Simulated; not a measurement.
The relaxed structure here is a generated cell of SiC: the first start was made by placing the elements on the sites of a structure type, and the end was not matched to a known phase here, so it may be hypothetical. Known forms of SiC include space group No. 186, 216.

One stationary structure of SiC. Space group P4/mmm (No. 123). Computed with PBEsol (plane waves to 420 eV, PAW, scalar-relativistic).

```cif
data_CSi
_chemical_formula_sum 'C1 Si1'
_space_group_name_H-M_alt 'P 1'
_space_group_IT_number 1
_cell_length_a 2.78164
_cell_length_b 2.78164
_cell_length_c 2.53779
_cell_angle_alpha 90.000
_cell_angle_beta 90.000
_cell_angle_gamma 90.000
loop_
_space_group_symop_operation_xyz
  'x, y, z'
loop_
_atom_site_label
_atom_site_type_symbol
_atom_site_fract_x
_atom_site_fract_y
_atom_site_fract_z
_atom_site_occupancy
C1 C 0.50000 0.50000 0.00000 1
Si1 Si 0.00000 0.00000 0.00000 1
```

| Quantity | Result |
|---|---|
| Volume per atom | 9.82 Å³ |
| Band gap | zero (metallic) |
| Density of states at the Fermi level | about 0.24 states/eV/atom (0.05 eV Fermi–Dirac broadening, 17×17×18 k-mesh) |
| Shortest distances | C–Si 1.97 Å; C–C 2.54 Å; Si–Si 2.54 Å |
| k-mesh | 17×17×18 |

No spin polarisation in the result.

The run could not lose the symmetry of its start, so the end can be a saddle point.

It was reached from a disturbed copy of a P4/mmm (No. 123) cell, against which it lies -0.75 eV/atom.
